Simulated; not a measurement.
SrPdF4:
```
SrPdF4
1.0
   -2.91143     2.91143     5.28572
    2.91143    -2.91143     5.28572
    2.91143     2.91143    -5.28572
Sr Pd F
2 2 8
Direct
  0.25000   0.25000   0.00000
  0.75000   0.75000   0.00000
  0.50000   0.00000   0.50000
  0.00000   0.50000   0.50000
  0.46339   0.96339   0.16190
  0.53661   0.03661   0.83810
  0.96339   0.80149   0.50000
  0.03661   0.19851   0.50000
  0.80149   0.30149   0.83810
  0.19851   0.69851   0.16190
  0.30149   0.46339   0.50000
  0.69851   0.53661   0.50000
```

Relaxed with PBEsol.

Question: Give charges and volumes of the independent atoms from Bader basins, PBEsol in a plane-wave PAW code.

Answer: 

| atom | Bader charge (e) | Bader volume (Å³) |
|---|---|---|
| Sr1 | +1.71 | 16.3 |
| Pd3 | +1.07 | 17.5 |
| F5 | -0.69 | 13.8 |

Space group I4/mcm. The workflow started from a Materials Project entry (that database holds measured and hypothetical structures alike); the Crystallography Open Database copy checked does not list it. Its standing as an ambient phase is unchecked. The PBEsol relaxation kept the symmetry of its start; its stability against distortions is not shown here. The run is not spin-polarised.

Potentials: the later of the program's two PAW sets.
